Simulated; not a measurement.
ZnO (rock salt, Fm-3m), a = b = c = 4.3299 Å, α = β = γ = 90.00°; the cell used has 2 atoms.

Relaxed with PBE. PBE (plane waves, PAW) gives a gap of 0.75 eV.

**Question.** What gap does HSE06 give on the same cell (PAW)?

**Answer.** 2.49 eV, 1.73 eV more. The hybrid was solved on a coarser mesh and at special points; its gap is the smallest among all of these.

```csv
k,v1 PBE,c1 PBE,v1 HSE06,c1 HSE06
Γ,-1.24,0.75,-1.07,2.48
X,-2.60,4.10,…,…
L,0.00,5.40,…,…
W,-2.07,6.64,…,…
K,-1.38,5.90,…,…
```

**Question.** Top valence (v1) and lowest conduction level (c1) in eV from each method's valence maximum (which need not be a listed point): supply the withheld HSE06 values.

**Answer.** 
- X, v1 HSE06: -2.56
- X, c1 HSE06: 6.20
- L, v1 HSE06: 0.00
- L, c1 HSE06: 7.19
- W, v1 HSE06: -2.18
- W, c1 HSE06: 8.86
- K, v1 HSE06: -1.44
- K, c1 HSE06: 8.06

Cost on shared cores: the PBE run (SCF on a 11×11×11 mesh, then bands and DOS) roughly 5 core-seconds, the HSE06 run (SCF on 8×8×8, then a few points) about 80 core-seconds (a rough figure); the tasks are unlike.

This is a known high-pressure phase of the composition, computed here at zero pressure and temperature. Symmetry was held in the PBE relaxation; phonons on a q-mesh show no instability.

Potentials: the later of the program's two PAW sets.
